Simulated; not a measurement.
Molecular dynamics on a 2×2×2 supercell (24 atoms) of PdS₂ (fluorite), relaxed with r2SCAN. Forces come from PBE: a Nosé-Hoover thermostat at fixed volume, 1300 K, steps of 3 fs. Computed, non-magnetic; the trajectory is short and the cell small, so nothing here is a converged average. The structure comes from a prototype and may be hypothetical.

```yaml
crystal:
  lattice:
    - [0.0, 5.9559850373, 5.9559850373]
    - [5.9559850373, 0.0, 5.9559850373]
    - [5.9559850373, 5.9559850373, 0.0]
  atoms:
    - { symbol: Pd, position: [0.0, 0.0, 0.0] }
    - { symbol: S, position: [0.125, 0.125, 0.125] }
    - { symbol: S, position: [0.375, 0.375, 0.375] }
    - { symbol: Pd, position: [0.0, 0.0, 0.5] }
    - { symbol: S, position: [0.125, 0.125, 0.625] }
    - { symbol: S, position: [0.375, 0.375, 0.875] }
    - { symbol: Pd, position: [0.0, 0.5, 0.0] }
    - { symbol: S, position: [0.125, 0.625, 0.125] }
    - { symbol: S, position: [0.375, 0.875, 0.375] }
    - { symbol: Pd, position: [0.0, 0.5, 0.5] }
    - { symbol: S, position: [0.125, 0.625, 0.625] }
    - { symbol: S, position: [0.375, 0.875, 0.875] }
    - { symbol: Pd, position: [0.5, 0.0, 0.0] }
    - { symbol: S, position: [0.625, 0.125, 0.125] }
    - { symbol: S, position: [0.875, 0.375, 0.375] }
    - { symbol: Pd, position: [0.5, 0.0, 0.5] }
    - { symbol: S, position: [0.625, 0.125, 0.625] }
    - { symbol: S, position: [0.875, 0.375, 0.875] }
    - { symbol: Pd, position: [0.5, 0.5, 0.0] }
    - { symbol: S, position: [0.625, 0.625, 0.125] }
    - { symbol: S, position: [0.875, 0.875, 0.375] }
    - { symbol: Pd, position: [0.5, 0.5, 0.5] }
    - { symbol: S, position: [0.625, 0.625, 0.625] }
    - { symbol: S, position: [0.875, 0.875, 0.875] }
kpoints:
  mp_grid: { grid: [2, 2, 2] }
hamiltonian:
  xc: pbe
scf:
  occupations: { method: fermi_dirac, width: 0.112 }
md:
  ensemble: nvt_nose_hoover
  temperature: 1300
  timestep: 3.0
  n_steps: 20
  initial_velocities: maxwell_boltzmann
  seed: 1515
```

Command: `dft run input.yaml --threads 4 --pin off --max-ram 3686MiB --backend cpu --events-out ev --progress --plain --runs-dir out`.

Q: It ran on 4 threads of Intel(R) Xeon(R) Processor @ 2.50GHz (Skylake/Cascade Lake), on a shared host. About how long did it take, and what peak of host memory did it reach?

A: About 3.5 min, with a peak of 1.9 GiB.

Q: How do temperature and energy develop?

A: The temperature starts at 1300 K, is lowest at step 15 (685 K, 45 fs) and ends at 777 K. The thermostat hasn't had time to restore it. The atoms start on their lattice sites with kinetic energy alone, so much of it first passes into potential energy. 

| step | t (fs) | T (K) | free energy F from step 0 (meV/atom) | kinetic energy (meV/atom) | largest force (eV/Å) |
| --- | --- | --- | --- | --- | --- |
| 0 | 0 | 1300 | 0.0 | 161.0 | 0.00 |
| 1 | 3 | 1294 | 0.8 | 160.3 | 0.13 |
| 2 | 6 | 1275 | 3.1 | 158.0 | 0.28 |
| 3 | 9 | 1244 | 6.9 | 154.2 | 0.44 |
| 4 | 12 | 1202 | 12.2 | 148.9 | 0.63 |
| 5 | 15 | 1150 | 18.7 | 142.4 | 0.85 |
| 6 | 18 | 1089 | 26.3 | 134.9 | 1.08 |
| 7 | 21 | 1023 | 34.6 | 126.7 | 1.31 |
| 8 | 24 | 955 | 43.2 | 118.3 | 1.52 |
| 9 | 27 | 889 | 51.6 | 110.2 | 1.70 |
| 10 | 30 | 829 | 59.3 | 102.7 | 1.83 |
| 11 | 33 | 777 | 66.1 | 96.2 | 1.88 |
| 12 | 36 | 736 | 71.5 | 91.1 | 1.86 |
| 13 | 39 | 707 | 75.5 | 87.5 | 1.75 |
| 14 | 42 | 690 | 78.0 | 85.5 | 1.57 |
| 15 | 45 | 685 | 79.2 | 84.8 | 1.50 |
| 16 | 48 | 690 | 79.2 | 85.4 | 1.49 |
| 17 | 51 | 703 | 78.3 | 87.0 | 1.53 |
| 18 | 54 | 722 | 76.6 | 89.5 | 1.60 |
| 19 | 57 | 748 | 74.4 | 92.6 | 1.66 |
| 20 | 60 | 777 | 71.8 | 96.2 | 1.68 |

Positions (Å) and forces (eV/Å) at step 20:
```
Pd  -0.161  -0.270  -0.098     0.375   0.957  -0.331
S    1.354   1.036   1.347     0.237  -0.315   0.265
S    4.276   4.796   4.895    -0.062   0.316  -0.342
Pd   2.896   3.268   0.174     1.409  -0.767   0.501
S    4.604   4.565   1.750    -0.576  -0.151  -0.727
S    7.491   7.224   4.473     0.154  -0.143   0.353
Pd   2.949  -0.073   2.948    -0.186   0.660   0.411
S    4.468   1.674   4.372     0.087  -0.307  -0.424
S    7.163   4.267   7.462    -0.175   0.295   0.318
Pd   5.946   2.985   2.791    -0.266  -1.028   0.544
S    7.292   3.958   4.670    -0.618  -0.116  -0.550
S   10.347   7.226   7.221     0.052   0.767  -0.332
Pd   0.364   2.787   3.165    -1.135  -0.246  -0.465
S    1.651   4.564   3.923    -0.122   0.182   0.205
S    4.250   7.652   7.503     0.359  -0.384   0.128
Pd   3.305   6.056   2.898    -0.957   0.070   1.019
S    4.401   7.514   4.542     0.513   0.580  -0.427
S    7.217  10.620   7.539     0.657  -0.041  -0.352
Pd   3.198   2.937   5.841    -0.617  -0.419   0.190
S    3.893   4.194   7.679     0.931  -0.356   0.008
S    7.506   7.701  10.639    -0.220   0.958  -0.407
Pd   5.833   6.274   5.927     0.086  -0.124   0.821
S    7.270   7.365   7.501     0.452   0.228  -0.218
S   10.431  10.476  10.372    -0.377  -0.616  -0.192
```
